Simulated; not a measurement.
TaTe (CsCl type) was relaxed and computed twice (plane waves, PAW), once with PBEsol and once with r²SCAN.

```csv
,run 1,run 2
cell,"a = b = c = 3.3774 Å, α = β = γ = 90.00°","a = b = c = 3.4046 Å, α = β = γ = 90.00°"
ΔH_f (eV/atom),0.10,0.22
B₀ by P(V) fit (GPa),161,153
K_Hill (GPa),161,154
G_Hill (GPa),95.2,93.7
Θ_D (K),330,328
```

Which run used which functional?

Run 1 is PBEsol, run 2 is r²SCAN.

Typed or built starts, not in the databases checked: TaTe, CsCl type. All cells were relaxed under the symmetry of their starts (and spin orders); stability against distortions was not tested throughout. Rows with no word on spin ran without spin polarisation. Scalar-relativistic: spin–orbit coupling is off unless named, which matters more the heavier the elements.

Potentials: the earlier of the program's two PAW sets. The files were generated under PBE; for other functionals the program regenerates the frozen cores, and for LDA and PBEsol the local potential too.

The program is a plane-wave DFT code.

Formation energies count from the lowest solids of the elements computed at the same level, not from gases.
